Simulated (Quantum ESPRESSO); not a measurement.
# Quadrupole interaction in MoF6

```
MoF6
1.0
   -3.16734     3.16734     3.16734
    3.16734    -3.16734     3.16734
    3.16734     3.16734    -3.16734
Mo F
1 6
Cartesian
  0.00000   0.00000   0.00000
  0.00000   0.00000   4.50187
  0.00000   0.00000   1.83282
  4.50187   0.00000   0.00000
  1.83282   0.00000   0.00000
  0.00000   4.50187   0.00000
  0.00000   1.83282   0.00000
```
Geometry: a computed entry of the Materials Project; it was not checked against measured cells. It is MoF6 in Im-3m; whether this form has been observed was not checked. Stability against distortions was not tested. Forces on the atoms reach 0.31 eV/Å at this level. The run has no spin polarisation.

Convention: |Vzz| is the largest principal value, η_Q = (Vxx − Vyy)/Vzz, |C_Q| = |eQVzz/h|. Cores are frozen. Against all-electron runs on small test molecules, this scheme's |Vzz| missed by −6 to +4 % (−29 % in KF) on F.

Quadrupole moments taken as inputs (sizes, barn, from the tables of PySCF and pymatgen): ⁹⁵Mo 0.022.

What do the calculations give at each independent site (field gradients by PBE PAW (JTH datasets; density from pw.x of a modified build of Quantum ESPRESSO, gradients reconstructed from it by a script), 22.5 Ha, k-mesh 5×5×5 through Γ)?


```csv
site,site symmetry,Vzz (10²¹ V/m²),η_Q,∣C_Q∣ (MHz)
Mo (atom 1),m-3m,0,–,0 (⁹⁵Mo)
"F (atoms 2, 3, 4, 5, 6, 7)",4mm,3.52,0.00,–
```
